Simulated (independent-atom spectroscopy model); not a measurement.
# TiSiRe: ion backscattering

Material: TiSiRe, density 10.146 g/cm³ (from a DFT-relaxed cell). Simulated ion backscattering from a thin film (Rutherford cross sections with L'Ecuyer screening, mean atomic weights, no energy loss or resonances); ideal resolution, and atoms about as light as the ion give no peak.

Conditions: 3 MeV ⁷Li ions, scattering angle 120°.

```
energy (keV)  assignment  relative intensity  kinematic factor  cross section (b/sr)
        1392          Si                 3.3            0.4641                 0.419
        1926          Ti                 8.5            0.6419                  1.08
        2679          Re               100.0            0.8931                  12.7
```

Task: How do the shares of the listed intensity compare with the atomic fractions?

Result: Re: 89.4 % of the intensity, 33.3 % of the atoms; Ti: 7.6 % of the intensity, 33.3 % of the atoms; Si: 2.9 % of the intensity, 33.3 % of the atoms. The Rutherford cross section grows roughly as Z².
